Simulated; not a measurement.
A relaxation computed with an electronic-structure code, from input to last step.

```yaml
crystal:
  lattice:
    - [6.1705459148, 0.0, 0.0]
    - [0.0, 7.5311036695, 0.0]
    - [0.0, 0.0, 4.7014212046]
  atoms:
    - { symbol: Ba, position: [0.2004, 0.3787, 0.0] }
    - { symbol: Ba, position: [0.7996, 0.6213, 0.0] }
    - { symbol: Ba, position: [0.7004, 0.1213, 0.5] }
    - { symbol: Ba, position: [0.2996, 0.8787, 0.5] }
    - { symbol: As, position: [0.0, 0.0, 0.0] }
    - { symbol: As, position: [0.5, 0.5, 0.5] }
basis:
  ecutwfc: 420
kpoints:
  mp_grid: { grid: [4, 2, 4] }
hamiltonian:
  xc: pbe
scf:
  occupations: { method: gaussian, width: 0.1 }
  lower_state_search: "off"
output:
  forces: true
  stress: true
  eigenvalues: true
relax:
  adjacent_minimum: "off"
  f_tol: 0.04
  max_steps: 70
  cell: { stress_tol: 0.4 }
```

```bash
dft run input.yaml --threads 1 --pin off --max-ram 2560MiB --backend cpu --events-out ev --progress --plain --runs-dir out
```

Theory: DFT PBE, scalar-relativistic, plane waves, PAW.

Of 11 frames 9 are shown, positions in Å and forces in eV/Å; the SCF threshold varies from step to step. Steps run on the plane waves of an earlier cell, with a Pulay correction in the pressure. The basis is chosen afresh for the last frame, the zero of the energies, and at times for earlier ones too; energy and pressure step there, also at an unchanged geometry. Here that happened at step 8 (-9 meV/atom, 0.3 GPa); the frames before carry an error of that size.

```xyz
6
Lattice="6.1705 0.0000 0.0000 0.0000 7.5311 0.0000 0.0000 0.0000 4.7014" Properties=species:S:1:pos:R:3:forces:R:3 pbc="T T T" step=1 free_energy_over_end_meV_per_atom=374.63 pressure_GPa=6.36
Ba    1.2366    2.8520    0.0000    0.9204   -0.6629    0.0000
Ba    4.9340    4.6791    0.0000   -0.9204    0.6629    0.0000
Ba    4.3219    0.9135    2.3507    0.9204    0.6629    0.0000
Ba    1.8487    6.6176    2.3507   -0.9204   -0.6629    0.0000
As    0.0000    0.0000    0.0000    0.0000    0.0000    0.0000
As    3.0853    3.7656    2.3507    0.0000    0.0000    0.0000
6
Lattice="6.4713 0.0000 0.0000 0.0000 7.8090 0.0000 0.0000 0.0000 4.7988" Properties=species:S:1:pos:R:3:forces:R:3 pbc="T T T" step=2 free_energy_over_end_meV_per_atom=188.23 pressure_GPa=2.92
Ba    1.4019    2.8777    0.0000    0.3807   -0.3400    0.0000
Ba    5.0694    4.9314    0.0000   -0.3807    0.3400    0.0000
Ba    4.6375    1.0269    2.3994    0.3807    0.3400    0.0000
Ba    1.8338    6.7822    2.3994   -0.3807   -0.3400    0.0000
As    0.0000    0.0000    0.0000    0.0000    0.0000    0.0000
As    3.2356    3.9045    2.3994    0.0000    0.0000    0.0000
6
Lattice="6.7788 0.0000 0.0000 0.0000 7.9385 0.0000 0.0000 0.0000 4.8305" Properties=species:S:1:pos:R:3:forces:R:3 pbc="T T T" step=3 free_energy_over_end_meV_per_atom=106.55 pressure_GPa=1.44
Ba    1.5329    2.8642    0.0000    0.3224   -0.2548    0.0000
Ba    5.2458    5.0743    0.0000   -0.3224    0.2548    0.0000
Ba    4.9223    1.1050    2.4153    0.3224    0.2548    0.0000
Ba    1.8565    6.8334    2.4153   -0.3224   -0.2548    0.0000
As    0.0000    0.0000    0.0000    0.0000    0.0000    0.0000
As    3.3894    3.9692    2.4153    0.0000    0.0000    0.0000
6
Lattice="7.0778 0.0000 0.0000 0.0000 7.9850 0.0000 0.0000 0.0000 4.8396" Properties=species:S:1:pos:R:3:forces:R:3 pbc="T T T" step=4 free_energy_over_end_meV_per_atom=47.56 pressure_GPa=0.78
Ba    1.7207    2.7916    0.0000    0.1373   -0.1542    0.0000
Ba    5.3571    5.1934    0.0000   -0.1373    0.1542    0.0000
Ba    5.2596    1.2009    2.4198    0.1373    0.1542    0.0000
Ba    1.8182    6.7841    2.4198   -0.1373   -0.1542    0.0000
As    0.0000    0.0000    0.0000    0.0000    0.0000    0.0000
As    3.5389    3.9925    2.4198    0.0000    0.0000    0.0000
6
Lattice="7.3786 0.0000 0.0000 0.0000 8.0190 0.0000 0.0000 0.0000 4.8434" Properties=species:S:1:pos:R:3:forces:R:3 pbc="T T T" step=5 free_energy_over_end_meV_per_atom=20.80 pressure_GPa=0.00
Ba    1.9010    2.7123    0.0000    0.0736   -0.0747    0.0000
Ba    5.4776    5.3067    0.0000   -0.0736    0.0747    0.0000
Ba    5.5903    1.2972    2.4217    0.0736    0.0747    0.0000
Ba    1.7883    6.7218    2.4217   -0.0736   -0.0747    0.0000
As    0.0000    0.0000    0.0000    0.0000    0.0000    0.0000
As    3.6893    4.0095    2.4217    0.0000    0.0000    0.0000
6
Lattice="7.5830 0.0000 0.0000 0.0000 7.9787 0.0000 0.0000 0.0000 4.7768" Properties=species:S:1:pos:R:3:forces:R:3 pbc="T T T" step=7 free_energy_over_end_meV_per_atom=12.16 pressure_GPa=0.07
Ba    2.0971    2.5547    0.0000   -0.0015   -0.0128    0.0000
Ba    5.4860    5.4240    0.0000    0.0015    0.0128    0.0000
Ba    5.8886    1.4346    2.3884   -0.0015    0.0128    0.0000
Ba    1.6944    6.5441    2.3884    0.0015   -0.0128    0.0000
As    0.0000    0.0000    0.0000    0.0000    0.0000    0.0000
As    3.7915    3.9893    2.3884    0.0000    0.0000    0.0000
6
Lattice="7.5830 0.0000 0.0000 0.0000 7.9787 0.0000 0.0000 0.0000 4.7768" Properties=species:S:1:pos:R:3:forces:R:3 pbc="T T T" step=8 free_energy_over_end_meV_per_atom=2.90 pressure_GPa=0.36
Ba    2.0971    2.5547    0.0000   -0.0012   -0.0125    0.0000
Ba    5.4860    5.4240    0.0000    0.0012    0.0125    0.0000
Ba    5.8886    1.4346    2.3884   -0.0012    0.0125    0.0000
Ba    1.6944    6.5441    2.3884    0.0012   -0.0125    0.0000
As    0.0000    0.0000    0.0000    0.0000    0.0000    0.0000
As    3.7915    3.9893    2.3884    0.0000    0.0000    0.0000
6
Lattice="7.7112 0.0000 0.0000 0.0000 7.9524 0.0000 0.0000 0.0000 4.7963" Properties=species:S:1:pos:R:3:forces:R:3 pbc="T T T" step=9 free_energy_over_end_meV_per_atom=0.56 pressure_GPa=0.01
Ba    2.1669    2.5231    0.0000   -0.0017   -0.0177    0.0000
Ba    5.5443    5.4294    0.0000    0.0017    0.0177    0.0000
Ba    6.0225    1.4532    2.3981   -0.0017    0.0177    0.0000
Ba    1.6887    6.4993    2.3981    0.0017   -0.0177    0.0000
As    0.0000    0.0000    0.0000    0.0000    0.0000    0.0000
As    3.8556    3.9762    2.3981    0.0000    0.0000    0.0000
6
Lattice="7.7944 0.0000 0.0000 0.0000 7.9245 0.0000 0.0000 0.0000 4.7727" Properties=species:S:1:pos:R:3:forces:R:3 pbc="T T T" step=11 free_energy_over_end_meV_per_atom=0.00 pressure_GPa=-0.01
Ba    2.2201    2.4740    0.0000    0.0129    0.0024    0.0000
Ba    5.5744    5.4505    0.0000   -0.0129   -0.0024    0.0000
Ba    6.1173    1.4883    2.3864    0.0129   -0.0024    0.0000
Ba    1.6771    6.4362    2.3864   -0.0129    0.0024    0.0000
As    0.0000    0.0000    0.0000    0.0000    0.0000    0.0000
As    3.8972    3.9622    2.3864    0.0000    0.0000    0.0000
```

The start puts this composition into another compound's structure type, which needn't suit it. The cell swells from 36.4 to 49.1 Å³ an atom, so the end can be far from any stable crystal. At the end the space group is Pnnm (tolerance 0.05 Å).

The run took 2.9 min on 1 thread of Arm Neoverse V1, on a shared host, peak memory 0.58 GiB.

The k mesh is coarse.